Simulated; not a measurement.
This is a relaxation of cell and atoms with a plane-wave code on GeSb2Te4 on the sites of SrAs2S4 (No. 1); the level of theory is r2SCAN+rVV10. The starting cell comes from a relaxation with PBEsol.

```yaml
crystal:
  lattice:
    - [5.998685994, -0.5507018518, 0.0725059328]
    - [-2.2986147836, 6.9014503806, -0.4763267739]
    - [-0.0866367926, -2.1985271957, 5.6456275296]
  atoms:
    - { symbol: Ge, position: [0.7889326787, 0.465452144, 0.281101441] }
    - { symbol: Sb, position: [0.5588961073, 1.0126194084, 0.5444960424] }
    - { symbol: Sb, position: [0.2820739256, 0.4645979795, 0.7892717581] }
    - { symbol: Te, position: [0.8263444549, 0.5232088488, 0.8455072342] }
    - { symbol: Te, position: [0.6311833341, 1.0175234731, 0.0813921705] }
    - { symbol: Te, position: [0.3364249831, 0.5172322878, 0.3286102316] }
    - { symbol: Te, position: [0.0761445165, -0.0006331415, 0.6296221223] }
kpoints:
  mp_grid: { grid: [4, 4, 4] }
hamiltonian:
  xc: r2scan
  dispersion: rvv10
scf:
  occupations: { method: fermi_dirac, width: 0.03 }
relax:
  f_tol: 0.01
  cell: {}
  max_steps: 120
```

The trajectory has 11 recorded frames, each with positions in Å and forces in eV/Å. The last, and any step after a large change of cell, is solved on a basis re-selected at its cell; pressure is positive in compression.

Step 1: energy 0.0 meV/atom from step 1, largest force component 0.190 eV/Å, pressure +0.84 GPa
```xyz
7
Lattice="5.9987 -0.5507 0.0725 -2.2986 6.9014 -0.4763 -0.0866 -2.1985 5.6456" Properties=species:S:1:pos:R:3:forces:R:3 pbc="T T T"
Ge    3.6383    2.1598    1.4225   -0.0404   -0.0418   -0.1058
Sb    0.9778    5.4837    2.6322   -0.0600   -0.0082   -0.1025
Sb    0.5558    1.3158    4.2551   -0.0627   -0.0579   -0.0509
Te    3.6811    1.2970    4.5841    0.0888   -0.0200    0.0970
Te    1.4403    6.4959    0.0206   -0.0987    0.0515    0.1901
Te    0.8007    2.6619    1.6332    0.0436   -0.0657    0.0305
Te    0.4037   -1.4305    3.5604    0.1294    0.1421   -0.0584
```

Step 2: energy -3.0 meV/atom from step 1, largest force component 0.121 eV/Å, pressure -0.59 GPa
```xyz
7
Lattice="6.0905 -0.5621 0.0445 -2.3331 7.0274 -0.4700 -0.1147 -2.2362 5.7354" Properties=species:S:1:pos:R:3:forces:R:3 pbc="T T T"
Ge    3.6705    2.2076    1.4421   -0.0354   -0.0826   -0.0695
Sb    0.9871    5.5457    2.6692   -0.0345    0.0614   -0.0566
Sb    0.5702    1.3381    4.3127   -0.0578   -0.0767   -0.1014
Te    3.7660    1.2459    4.6640    0.0319    0.0103    0.0567
Te    1.3228    6.6557    0.1063    0.0386   -0.0073   -0.0335
Te    0.8150    2.6863    1.6668    0.0557    0.0574    0.0833
Te    0.4511   -1.3634    3.4886    0.0015    0.0374    0.1210
```

Step 3: energy -5.9 meV/atom from step 1, largest force component 0.050 eV/Å, pressure -0.05 GPa
```xyz
7
Lattice="6.0633 -0.5555 0.0695 -2.3222 6.9722 -0.4692 -0.0907 -2.2113 5.7165" Properties=species:S:1:pos:R:3:forces:R:3 pbc="T T T"
Ge    3.6648    2.1779    1.4437   -0.0203   -0.0242   -0.0499
Sb    0.9882    5.5325    2.6651   -0.0091    0.0122   -0.0296
Sb    0.5738    1.3278    4.3028   -0.0381   -0.0116   -0.0437
Te    3.7590    1.2714    4.6727    0.0196    0.0156    0.0385
Te    1.3573    6.5873    0.0842    0.0072    0.0091    0.0146
Te    0.8264    2.6840    1.6765    0.0262   -0.0045    0.0297
Te    0.4458   -1.3759    3.5295    0.0146    0.0033    0.0405
```

Step 4 (rejected): energy -5.3 meV/atom from step 1, largest force component 0.094 eV/Å, pressure 0.00 GPa
```xyz
7
Lattice="6.0655 -0.5390 0.1348 -2.3108 6.9509 -0.5082 -0.0362 -2.2155 5.7596" Properties=species:S:1:pos:R:3:forces:R:3 pbc="T T T"
Ge    3.6615    2.1727    1.4730   -0.0167    0.0649   -0.0073
Sb    1.0733    5.5012    2.6725   -0.0754    0.0241    0.0424
Sb    0.6052    1.3636    4.3073   -0.0018   -0.0937   -0.0009
Te    3.8044    1.2677    4.7533   -0.0052    0.0045    0.0373
Te    1.3629    6.5652    0.1032    0.0409   -0.0062   -0.0781
Te    0.8310    2.6609    1.6726    0.0693    0.0169    0.0157
Te    0.5212   -1.3684    3.6161   -0.0111   -0.0107   -0.0090
```

Step 5: energy -6.5 meV/atom from step 1, largest force component 0.015 eV/Å, pressure +0.02 GPa
```xyz
7
Lattice="6.0637 -0.5500 0.0991 -2.3196 6.9583 -0.4714 -0.0638 -2.1991 5.7279" Properties=species:S:1:pos:R:3:forces:R:3 pbc="T T T"
Ge    3.6686    2.1759    1.4545   -0.0089    0.0071   -0.0068
Sb    1.0114    5.5320    2.6783   -0.0145    0.0009   -0.0020
Sb    0.5823    1.3348    4.3067   -0.0135   -0.0054   -0.0090
Te    3.7786    1.2883    4.7121    0.0100   -0.0041    0.0018
Te    1.3692    6.5759    0.0970    0.0046   -0.0067    0.0064
Te    0.8426    2.6820    1.6898    0.0116    0.0053    0.0084
Te    0.4683   -1.3775    3.5704    0.0107    0.0028    0.0012
```

Step 6 (rejected): energy -6.4 meV/atom from step 1, largest force component 0.055 eV/Å, pressure +0.04 GPa
```xyz
7
Lattice="6.0750 -0.5502 0.1158 -2.3268 6.9440 -0.4742 -0.0476 -2.1908 5.7347" Properties=species:S:1:pos:R:3:forces:R:3 pbc="T T T"
Ge    3.6634    2.1837    1.4674    0.0249   -0.0547   -0.0077
Sb    1.0116    5.5162    2.6958    0.0004    0.0128   -0.0105
Sb    0.5857    1.3435    4.3108   -0.0021    0.0080   -0.0068
Te    3.7976    1.2851    4.7299    0.0050    0.0208   -0.0130
Te    1.3910    6.5528    0.1132   -0.0076    0.0462    0.0179
Te    0.8584    2.6696    1.6902   -0.0251   -0.0018    0.0179
Te    0.4808   -1.3683    3.5726    0.0046   -0.0312    0.0023
```

Step 7: energy -6.5 meV/atom from step 1, largest force component 0.008 eV/Å, pressure +0.01 GPa
```xyz
7
Lattice="6.0709 -0.5488 0.1084 -2.3223 6.9523 -0.4734 -0.0553 -2.1954 5.7349" Properties=species:S:1:pos:R:3:forces:R:3 pbc="T T T"
Ge    3.6703    2.1782    1.4597    0.0014    0.0032    0.0014
Sb    1.0135    5.5286    2.6869   -0.0036    0.0009    0.0075
Sb    0.5845    1.3363    4.3099   -0.0048   -0.0016   -0.0025
Te    3.7920    1.2890    4.7232    0.0013    0.0040    0.0015
Te    1.3776    6.5695    0.1060    0.0017   -0.0035   -0.0041
Te    0.8509    2.6800    1.6958    0.0007   -0.0052   -0.0023
Te    0.4763   -1.3772    3.5766    0.0032    0.0022   -0.0015
```

Step 8: energy -6.7 meV/atom from step 1, largest force component 0.007 eV/Å, pressure +0.02 GPa
```xyz
7
Lattice="6.0709 -0.5488 0.1084 -2.3223 6.9523 -0.4734 -0.0553 -2.1954 5.7349" Properties=species:S:1:pos:R:3:forces:R:3 pbc="T T T"
Ge    3.6703    2.1782    1.4597    0.0014    0.0032    0.0014
Sb    1.0135    5.5286    2.6869   -0.0036    0.0009    0.0075
Sb    0.5845    1.3363    4.3099   -0.0049   -0.0017   -0.0025
Te    3.7920    1.2890    4.7232    0.0014    0.0040    0.0015
Te    1.3776    6.5695    0.1060    0.0017   -0.0034   -0.0040
Te    0.8509    2.6800    1.6958    0.0007   -0.0052   -0.0023
Te    0.4763   -1.3772    3.5766    0.0033    0.0022   -0.0015
```

Step 9 (rejected): energy -6.7 meV/atom from step 1, largest force component 0.010 eV/Å, pressure 0.00 GPa
```xyz
7
Lattice="6.0760 -0.5439 0.1148 -2.3197 6.9475 -0.4690 -0.0506 -2.1888 5.7348" Properties=species:S:1:pos:R:3:forces:R:3 pbc="T T T"
Ge    3.6762    2.1800    1.4676   -0.0001   -0.0066   -0.0031
Sb    1.0176    5.5284    2.6999    0.0034    0.0059   -0.0078
Sb    0.5865    1.3412    4.3139   -0.0060    0.0059   -0.0086
Te    3.8000    1.2975    4.7309    0.0035   -0.0026   -0.0063
Te    1.3917    6.5663    0.1163   -0.0004    0.0054    0.0078
Te    0.8570    2.6811    1.6991   -0.0002   -0.0001    0.0102
Te    0.4813   -1.3688    3.5699    0.0000   -0.0078    0.0078
```

Step 10: energy -6.7 meV/atom from step 1, largest force component 0.004 eV/Å, pressure 0.00 GPa
```xyz
7
Lattice="6.0734 -0.5467 0.1116 -2.3212 6.9512 -0.4720 -0.0530 -2.1931 5.7360" Properties=species:S:1:pos:R:3:forces:R:3 pbc="T T T"
Ge    3.6728    2.1792    1.4633    0.0017    0.0003    0.0002
Sb    1.0166    5.5300    2.6929   -0.0024    0.0012    0.0007
Sb    0.5852    1.3384    4.3110   -0.0037    0.0010   -0.0029
Te    3.7956    1.2925    4.7275    0.0021    0.0006   -0.0022
Te    1.3829    6.5693    0.1107    0.0014   -0.0015    0.0003
Te    0.8544    2.6806    1.6976   -0.0010   -0.0010    0.0027
Te    0.4793   -1.3744    3.5756    0.0019   -0.0005    0.0013
```

Step 11: energy -6.7 meV/atom from step 1, largest force component 0.004 eV/Å, pressure 0.00 GPa
```xyz
7
Lattice="6.0734 -0.5467 0.1116 -2.3212 6.9512 -0.4720 -0.0530 -2.1931 5.7360" Properties=species:S:1:pos:R:3:forces:R:3 pbc="T T T"
Ge    3.6728    2.1792    1.4633    0.0017    0.0003    0.0002
Sb    1.0166    5.5300    2.6929   -0.0024    0.0012    0.0007
Sb    0.5852    1.3384    4.3110   -0.0037    0.0010   -0.0029
Te    3.7956    1.2925    4.7275    0.0021    0.0006   -0.0022
Te    1.3829    6.5693    0.1107    0.0014   -0.0015    0.0003
Te    0.8544    2.6806    1.6976   -0.0010   -0.0010    0.0027
Te    0.4793   -1.3744    3.5756    0.0019   -0.0005    0.0013
```

In 9 steps the volume changed by +3.9 %; between the first SCF and the last, each on a basis chosen for its cell, the energy fell by 6.7 meV an atom. At the end: the symmetry is P1 (No. 1, triclinic); a = 6.099 Å, b = 6.141 Å, c = 7.344 Å, α = 66.7°, β = 66.4°, γ = 87.7° in the conventional setting, 32.74 Å³ an atom. Around Ge lie 3 Te at 2.71–2.87 Å; around Sb lie 6 Te at 2.81–3.37 Å; around Sb lie 5 Te at 2.81–3.24 Å; around Te lie 1 Ge at 2.80 Å and 3 Sb at 2.92–3.24 Å; around Te lie 1 Ge at 2.71 Å and 2 Sb at 2.81–3.37 Å; around Te lie 1 Ge at 2.87 Å and 3 Sb at 2.95–3.24 Å; around Te lie 3 Sb at 2.81–3.30 Å.

Run as `dft run input.yaml --threads 4 --pin off --max-ram 4608MiB --backend cpu --events-out ev --progress --plain --runs-dir out`. Wall time 4.9 min on 4 threads of Intel(R) Xeon(R) Platinum 8488C (Sapphire Rapids), with other jobs on the host; peak host memory 1.6 GiB.

Spin-unpolarised throughout. Whether this structure exists isn't addressed.
